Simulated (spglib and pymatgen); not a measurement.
## ZnS in P3m1

```cif
data_S18Zn18
_chemical_formula_sum 'Zn18 S18'
_space_group_name_H-M_alt 'P3m1'
_space_group_IT_number 156
_space_group_name_Hall 'P 3 -2"'
_cell_length_a 3.80706
_cell_length_b 3.80706
_cell_length_c 56.06642
_cell_angle_alpha 90.000
_cell_angle_beta 90.000
_cell_angle_gamma 120.000
loop_
_atom_site_label
_atom_site_type_symbol
_atom_site_symmetry_multiplicity
_atom_site_Wyckoff_symbol
_atom_site_fract_x
_atom_site_fract_y
_atom_site_fract_z
_atom_site_occupancy
Zn1 Zn 1 a 0.00000 0.00000 0.16670 1
Zn2 Zn 1 b 0.33333 0.66667 0.22220 1
Zn3 Zn 1 a 0.00000 0.00000 0.50000 1
Zn4 Zn 1 c 0.66667 0.33333 0.55560 1
Zn5 Zn 1 c 0.66667 0.33333 0.27780 1
Zn6 Zn 1 b 0.33333 0.66667 0.05560 1
Zn7 Zn 1 b 0.33333 0.66667 0.61110 1
Zn8 Zn 1 c 0.66667 0.33333 0.77780 1
Zn9 Zn 1 c 0.66667 0.33333 0.11110 1
Zn10 Zn 1 b 0.33333 0.66667 0.44450 1
Zn11 Zn 1 a 0.00000 0.00000 0.72220 1
Zn12 Zn 1 c 0.66667 0.33333 0.38900 1
Zn13 Zn 1 c 0.66667 0.33333 0.94450 1
Zn14 Zn 1 a 0.00000 0.00000 0.33330 1
Zn15 Zn 1 b 0.33333 0.66667 0.83340 1
Zn16 Zn 1 a 0.00000 0.00000 0.00010 1
Zn17 Zn 1 c 0.66667 0.33333 0.66670 1
Zn18 Zn 1 a 0.00000 0.00000 0.88890 1
S1 S 1 c 0.66667 0.33333 0.98610 1
S2 S 1 c 0.66667 0.33333 0.70830 1
S3 S 1 a 0.00000 0.00000 0.04170 1
S4 S 1 b 0.33333 0.66667 0.48610 1
S5 S 1 c 0.66667 0.33333 0.59710 1
S6 S 1 c 0.66667 0.33333 0.15270 1
S7 S 1 a 0.00000 0.00000 0.54160 1
S8 S 1 b 0.33333 0.66667 0.09720 1
S9 S 1 c 0.66667 0.33333 0.81940 1
S10 S 1 a 0.00000 0.00000 0.37500 1
S11 S 1 c 0.66667 0.33333 0.31940 1
S12 S 1 a 0.00000 0.00000 0.93050 1
S13 S 1 b 0.33333 0.66667 0.26380 1
S14 S 1 b 0.33333 0.66667 0.65280 1
S15 S 1 a 0.00000 0.00000 0.76390 1
S16 S 1 c 0.66667 0.33333 0.43050 1
S17 S 1 a 0.00000 0.00000 0.20830 1
S18 S 1 b 0.33333 0.66667 0.87500 1
```

Question: Do the factor-group analysis of the Γ-point phonons.

Answer: Point group 3m, 36 atoms in the primitive cell, 108 modes. Γ = 36A1 + 36E. Acoustic: A1 + E. IR active: 35A1 + 35E. Raman active: 35A1 + 35E. Silent: none. (Labels as in phonopy's character tables, standard setting.)

Structure: Materials Project mp-557346, relaxed with DFT. (spglib and pymatgen; tolerance 0.01 Å.)
